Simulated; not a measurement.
Relaxed-ion elastic tensor of AlBPd3 (cubic perovskite, Pm-3m) in GPa (Voigt order), plane-wave PAW r²SCAN; density 8.46 g/cm³, 14.01 Å³ per atom.

```
 302   109   109   0.0   0.0   0.0
 109   302   109   0.0   0.0   0.0
 109   109   302   0.0   0.0   0.0
 0.0   0.0   0.0  23.3   0.0   0.0
 0.0   0.0   0.0   0.0  23.3   0.0
 0.0   0.0   0.0   0.0   0.0  23.3
```

Problem. Is the crystal mechanically stable?

Solution. Yes: the smallest eigenvalue of C is 23.3 GPa.

Problem. Work out the Voigt, Reuss and Hill averages.

Solution. K_V = 173, K_R = 173, K_H = 173; G_V = 52.6, G_R = 33.4, G_H = 43.0 GPa.

Problem. Give Young's modulus, Poisson's ratio, Pugh's ratio and the universal anisotropy index.

Solution. E = 9KG/(3K + G) = 119 GPa; ν = 0.39; K/G = 4.03 (ductile by the Pugh limit of 1.75); A_U = 5G_V/G_R + K_V/K_R − 6 = 2.87.

Problem. Estimate the sound speeds and the Debye temperature.

Solution. v_l = √((K + 4G/3)/ρ) = 5220 m/s, v_t = √(G/ρ) = 2250 m/s, mean 2550 m/s; Θ = (h/k)(3n/4πV)^(1/3) v_m = 314 K.

Problem. Give the Zener ratio and Young's modulus along [100], [110] and [111].

Solution. A = 2C44/(C11 − C12) = 0.24; 1/E = S11 − 2(S11 − S12 − S44/2)Γ with Γ = 0, 1/4, 1/3 gives 244, 81.6, 66.8 GPa.

Problem. Solve the Christoffel equation for the three sound speeds along [100], [110], [111].

Solution. Eigenvalues of C_ijkl n_j n_l equal ρv². In km/s, slowest first: [100] 1.66, 1.66, 5.97; [110] 1.66, 3.38, 5.20; [111] 2.92, 2.92, 4.91.

The start of the workflow was typed in or built on a structure type; neither database checked (COD, Materials Project) lists it. Its standing as an ambient phase is unchecked. The r²SCAN relaxation kept the symmetry of its start; whether a distortion lowers the energy is not shown. The run is not spin-polarised. As this level gives no gap, shear constants depend on the k-mesh and smearing (Fermi–Dirac, 0.1 eV here).

Potentials: the earlier of the program's two PAW sets. The files were generated under PBE; for other functionals the program regenerates the frozen cores, and for LDA and PBEsol the local potential too.
